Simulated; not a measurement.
BeS (zinc blende, space group No. 216) at seven volumes, the unnamed program at the PBE level (PAW), scaled uniformly. One row is withheld.

| V (Å³/atom) | P (GPa) | gap on the k-mesh (eV) |
|---|---|---|
| 13.186 | 10.48 | 2.92 |
| 13.621 | 6.47 | 3.00 |
| 14.056 | 3.01 | 3.08 |
| 14.491 | 0.01 | 3.15 |
| 14.925 | -2.59 | 3.21 |
| 15.360 | -4.84 | 3.26 |
| 15.795 | ? | ? |

**Question.** Fit the shown pressures and predict the withheld one.

**Answer.** P = (3/2)B₀(x^(7/2) − x^(5/2))[1 + (3/4)(B′ − 4)(x − 1)] with x = (V₀/V)^(2/3). Least squares on the six rows gives V₀ = 14.492 Å³/atom, B₀ = 92.9 GPa, B′ = 3.76. At V = 15.795, x = 0.9442 and P = -6.80 GPa. The run itself gave -6.79 GPa.

**Question.** Do the same for the gap.

**Answer.** A parabola in y = ln(V/V₀) gives E_g = 3.15 + (2.1)y + (-3)y² eV; at y = 0.0861 that is 3.31 eV. The run gave 3.31 eV.

Space group F-43m (zinc blende). The PBE relaxation kept the symmetry of its start.

Potentials: the later of the program's two PAW sets.
